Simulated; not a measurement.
MgSe:
```
MgSe
1.0
    4.22189     0.00000     0.00000
   -2.11095     3.65627     0.00000
    0.00000     0.00000     6.81468
Mg Se
2 2
Direct
  0.66667   0.33333   0.49819
  0.33333   0.66667   0.99819
  0.66667   0.33333   0.87681
  0.33333   0.66667   0.37681
```

Relaxed with r²SCAN.

### Question
Give charges and volumes of the independent atoms from Bader basins, r²SCAN (plane waves, PAW).

### Answer


```tsv
atom	Bader charge (e)	Bader volume (Å³)
Mg1	+1.65	6.8
Se3	-1.65	45.8
```

Space group P6_3mc (wurtzite). The first step of the workflow began from a Materials Project structure, measured or hypothetical; the Crystallography Open Database copy checked does not list it. COD files the formula under space group No. 225, so this cell is another polymorph or a model. Its standing as an ambient phase is unchecked. Symmetry was held in the r²SCAN relaxation; whether a distortion lowers the energy is not shown.

Potentials: the later of the program's two PAW sets.
